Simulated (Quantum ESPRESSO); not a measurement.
Electric field gradients in MoCl₆

```
MoCl6
1.0
    6.17348     0.00000     0.00000
   -3.08674     5.34639     0.00000
    0.00000     0.00000     5.66592
Mo Cl
1 6
Direct
  0.00000   0.00000   0.50000
  0.30361   0.30361   0.26629
  0.69639   0.69639   0.73371
  0.69639   0.00000   0.26629
  0.30361   0.00000   0.73371
  0.00000   0.69639   0.26629
  0.00000   0.30361   0.73371
```
The geometry is a computed Materials Project entry, not a measured one. It is MoCl6 in P-31m; whether this form has been observed was not checked. Stability against distortions was not tested. Forces on the atoms reach 0.14 eV/Å at this level. The layers lie 3.0 Å apart; this gap hangs on dispersion, and neither it nor the stacking was checked against the measured crystal. The run has no spin polarisation.

Computed: field gradients by a PBE PAW density (pw.x of a modified build of Quantum ESPRESSO, JTH datasets) with the all-electron reconstruction of Petrilli and co-workers, 25 Ha, k-mesh 4×4×4 through Γ.

```tsv
site	site symmetry	Vzz (a.u.)	η_Q	∣C_Q∣ (MHz)
Mo (atom 1)	-3m	under 0.02	–	under 0.10 (⁹⁵Mo)
Cl (atoms 2, 3, 4, 5, 6, 7)	m	0.862	0.13	16.5 (³⁵Cl)
```

Quadrupole moments taken as inputs (sizes, barn, from the tables of PySCF and pymatgen): ⁹⁵Mo 0.022, ³⁵Cl 0.0817.

Principal values are ordered |Vxx| ≤ |Vyy| ≤ |Vzz|, η = (Vxx − Vyy)/Vzz, and C_Q = eQVzz/h is given by its size. Cores are frozen. Against all-electron runs on small test molecules, this scheme's |Vzz| missed by −3 to −9 % on Cl.
